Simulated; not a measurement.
Cu3Au:
```yaml
crystal:
  lattice:
    - [3.73441, 0.00000, 0.00000]
    - [0.00000, 3.73441, 0.00000]
    - [0.00000, 0.00000, 3.73441]
  atoms:
    - { symbol: Cu, position: [0.00000, 0.50000, 0.50000] }
    - { symbol: Cu, position: [0.50000, 0.00000, 0.50000] }
    - { symbol: Cu, position: [0.50000, 0.50000, 0.00000] }
    - { symbol: Au, position: [0.00000, 0.00000, 0.00000] }
```

Relaxed with r²SCAN. Special points in fractions of this cell's reciprocal vectors: Γ (0.000, 0.000, 0.000); X (0.000, 0.500, 0.000); M (0.500, 0.500, 0.000); R (0.500, 0.500, 0.500).

Task: List the band energies nearest the Fermi level at these points for plane-wave PAW r²SCAN.

Result: In eV from the Fermi level; about four levels below and three above (degenerate sets whole), none deeper than 8.9 eV; … stands for higher levels left out; points with the same levels are listed once.

| k | below | above |
|---|---|---|
| Γ | -1.65 -1.65 -1.65 -1.49 -1.49 -1.49 | 1.28 1.28 1.28 |
| X | -2.17 -2.07 -1.65 -1.49 | 6.02 6.02 6.87 6.87 |
| M | -2.29 -0.57 -0.57 -0.47 | 0.33 8.90 9.98 9.98 |
| R | -1.20 -1.11 -1.11 -1.11 | 2.55 … |

Space group Pm-3m (Cu3Au type). Symmetry was held in the r²SCAN relaxation; of distortions, only those at the zone centre were tested. The run is not spin-polarised. Scalar-relativistic: spin–orbit coupling is off unless named, which matters more the heavier the elements.

Potentials: the later of the program's two PAW sets.
